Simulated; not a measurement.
In plane-wave PAW PBE+D3(BJ), Ti₂B in the trigonal phase (R-3m; Ti on 6c, B on 3a) relaxes to a = 3.165 Å, c = 14.142 Å. B has 6 nearest neighbours from 2.19 Å (octahedral). Its formation energy from the elements is -0.26 eV/atom, with no fitted shifts.

Electronic character: metallic (no gap).

The start of the workflow was typed in or built on a structure type; neither database checked (COD, Materials Project) lists it. Its standing as an ambient phase is unchecked. The cell was relaxed with PBE+D3(BJ) under the symmetry of its start; whether a distortion lowers the energy is not shown. The run is not spin-polarised. The volume moved by -28 % from the start of the relaxation. The references are the lowest solids computed at this level, not always the standard phases.

Potentials: the earlier of the program's two PAW sets.
